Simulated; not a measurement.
Sr:
```yaml
crystal:
  lattice:
    - [-3.52048, 3.52048, 1.89299]
    - [3.52048, -3.52048, 1.89299]
    - [3.52048, 3.52048, -1.89299]
  atoms:
    - { symbol: Sr, position: [0.75000, 0.25000, 0.50000] }
    - { symbol: Sr, position: [0.00000, 0.00000, 0.00000] }
```

Relaxed with LDA. Special points in fractions of this cell's reciprocal vectors: Γ (0.000, 0.000, 0.000); X (0.000, 0.000, 0.500); M (-0.500, 0.500, 0.500); Z (0.322, 0.322, -0.322); Z0 (-0.322, 0.678, 0.322); P (0.250, 0.250, 0.250); N (0.000, 0.500, 0.000).

Question: List the band energies nearest the Fermi level at these points for the unnamed program at the LDA level (PAW).

Answer: In eV from the Fermi level; about four levels below and three above (degenerate sets whole), none deeper than 8.9 eV; points with the same levels are listed once.

```tsv
k	below	above
Γ	-3.67 -0.57	0.61 1.01 1.68
X	-1.86 -1.86	1.04 1.04 1.77 1.77
M	-1.19 -1.19	0.21 0.21 1.69 1.69
Z	-0.12 -0.12	0.38 0.42 0.70
P	-0.17 -0.17 -0.15 -0.15	2.10 2.10 3.55 3.55
N	-0.85 -0.20	0.14 1.19 1.34
```

Space group I4_1/amd (β-Sn type). The workflow started from a Materials Project entry (that database holds measured and hypothetical structures alike); the Crystallography Open Database copy checked does not list it. It is not the phase usual at ambient conditions (space group No. 225). Symmetry was held in the LDA relaxation; phonons show weakly imaginary modes. Scalar-relativistic: spin–orbit coupling is off unless named, which matters more the heavier the elements.

Potentials: the earlier of the program's two PAW sets. The files were generated under PBE; for other functionals the program regenerates the frozen cores, and for LDA and PBEsol the local potential too.
